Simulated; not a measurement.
Property card for NiO

NiO:
```
CELL_PARAMETERS angstrom
      1.46152     0.84381     4.72492
     -1.46152     0.84381     4.72492
      0.00000    -1.68762     4.72492
ATOMIC_POSITIONS crystal
  Ni 0.00000 0.00000 0.00000
  O  0.75000 0.75000 0.75000
  Ni 0.50000 0.50000 0.50000
  O  0.25000 0.25000 0.25000
```
The run is spin-polarised; directions of the spins, atom by atom: ↑ 0 ↓ 0.

Space group R-3m (No. 166), nearly rock salt; conventional cell a = b = 2.923 Å, c = 7.087 Å, α = β = 90.00°, γ = 120.00°.

Method: DFT-PBEsol with PAW potentials. The cell and atoms are relaxed at this level. Other levels are named where they apply.

Cell and energy:

```
Property                                                      Result
-----------------------------------------------------  -------------
Volume per atom                                              8.74 Å³
Density                                                   7.10 g/cm³
Formation energy from the elements (no fitted shifts)  -0.61 eV/atom
```

Electronic structure:

```
Item                                                                                                                           Value
----------------------------------------  ------------------------------------------------------------------------------------------
Band gap                                                                                                          0.72 eV (indirect)
Valence-band maximum                      off the standard path, at k = (0.141, 0.328, 0.328) in fractions of the reciprocal vectors
Conduction-band minimum                   off the standard path, at k = (0.258, 0.258, 0.479) in fractions of the reciprocal vectors
Direct gap at conduction-band minimum                                                                                        0.95 eV
Electron effective mass                                                                                          0.90 mₑ (isotropic)
Hole effective mass                                                                            0.47, 0.93, 7.5 mₑ (principal values)
```

Magnetism:

```
Property                    Value
--------------  -----------------
Magnetic order  antiferromagnetic
Net moment       0.00 μB per atom
```

Mechanics:

```
Quantity                                                                       Value
--------------------------------------------  --------------------------------------
Bulk modulus (Birch–Murnaghan fit)                                           223 GPa
Pressure derivative B′                                                           4.5
Mechanical stability                          stable (all eigenvalues of C positive)
Hill bulk and shear moduli                                          223 and 76.1 GPa
Young's modulus                                                              205 GPa
Poisson's ratio                                                                 0.35
Debye temperature from the elastic constants                                   532 K
```

Dielectric response:

```
Item                                                                          Value
--------------------------------------------------------  -------------------------
Electronic dielectric constant ε∞ (DFPT)                  22.1 (xx = yy), 22.8 (zz)
Static dielectric constant ε0 (ions relaxed, cell fixed)  29.8 (xx = yy), 37.2 (zz)
Born charges (a third of the trace)                             Ni +2.31, O -2.31 e
```

Phonons:

```
Quantity                                                             Value
--------------------------------------------------  ----------------------
Highest zone-centre frequency (without LO–TO term)                432 cm⁻¹
Zone-centre stability                               no imaginary mode at Γ
```

The cell lies within 0.08 Å of space group Fm-3m (rock salt), so the lower symmetry may be a remainder of the relaxation or due to the spin order. The cell was relaxed with PBEsol under the symmetry of its start, as lowered by the spin order. Spin order of the final state: antiferromagnetic, chosen from 5 collinear starts compared on coarse meshes (ties went to the first, and starts can fall back to one state), not a proven ground state. Textbook magnetic order: antiferromagnetic. No Hubbard U is applied. Point labels and valley counts follow the cell and symmetry of the run, lower than the named group. The references are the lowest solids computed at this level, not always the standard phases (solids in place of the gases).

Potentials: the later of the program's two PAW sets.
